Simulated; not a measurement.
Consider the following.

NiSe:
```xyz
6
Lattice="4.9726 2.8709 1.1059 -4.9726 2.8709 1.1059 0.0000 -5.7418 1.1059" Properties=species:S:1:pos:R:3 pbc="T T T"
Ni    -1.2692    -0.7328     3.0113
Ni     1.2692    -0.7328     3.0113
Ni     0.0000     1.4656     3.0113
Se     1.6845     0.9725     1.2885
Se    -1.6845     0.9725     1.2885
Se     0.0000    -1.9450     1.2885
```

This is the r²SCAN-relaxed structure.

Question: All from DFT-r²SCAN with PAW potentials, unless another level is named. Give the electronic character.

Answer: metallic (no gap).

Question: Next, the density of states at the Fermi level?

Answer: 0.53 states/eV per atom (mean over ±0.08 eV).

Question: Give the formation energy from the elements (no fitted shifts).

Answer: -0.33 eV/atom.

Space group R3m. The first step of the workflow began from a Materials Project structure, measured or hypothetical; the Crystallography Open Database copy checked does not list it. COD files the formula under space group No. 194, so this cell is another polymorph or a model. Whether it is the stable phase at ambient conditions was not checked. The cell was relaxed with r²SCAN under the symmetry of its start; its stability against distortions is not shown here. The run is not spin-polarised. The references are the lowest solids computed at this level, not always the standard phases. Spin–orbit coupling is left out wherever it is not named.

Potentials: the later of the program's two PAW sets.
